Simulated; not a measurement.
According to PBEsol in a plane-wave PAW code, MgTiNO in the tetragonal phase (P4/mmm; Ti on 1a, N on 1c, Mg on 1d, O on 1b) relaxes to a = 2.956 Å, c = 4.309 Å. Ti has 6 nearest neighbours from 2.09 Å (octahedral); N has 6 nearest neighbours from 2.09 Å (octahedral); Mg has 6 nearest neighbours from 2.09 Å (octahedral); O has 6 nearest neighbours from 2.09 Å (octahedral). Its formation energy from the elements is -2.11 eV/atom, with no fitted shifts.

Electronic character: metallic (no gap). The magnetic state found is non-magnetic (starting moments vanished).

An equation-of-state fit gives a bulk modulus of 214 GPa. The relaxed-ion elastic constants in GPa are C11 = 455, C12 = 128, C13 = 115, C33 = 346, C44 = 161, C66 = 182. The elastic constants imply a Debye temperature near 927 K. The highest mode at Γ lies at 547 cm^-1.

The start of the workflow was typed in or built on a structure type; neither database checked (COD, Materials Project) lists it. Its standing as an ambient phase is unchecked. Symmetry was held in the PBEsol relaxation; whether a distortion lowers the energy is not shown. The workflow began spin-polarised and lost its moments. The compound may be a true metal, but semilocal functionals without U, or a wrong spin order, can also close a gap. As this level gives no gap, shear constants depend on the k-mesh and smearing (Fermi–Dirac, 0.1 eV here). As this level gives no gap, phonon frequencies hold no LO–TO term and depend on the k-mesh and smearing (Fermi–Dirac, 0.1 eV here). On the denser mesh and wider smearing of the elastic run this cell carries a stress of 0.4 GPa. The references are the lowest solids computed at this level, not always the standard phases (solids in place of the gases).

Potentials: the later of the program's two PAW sets.
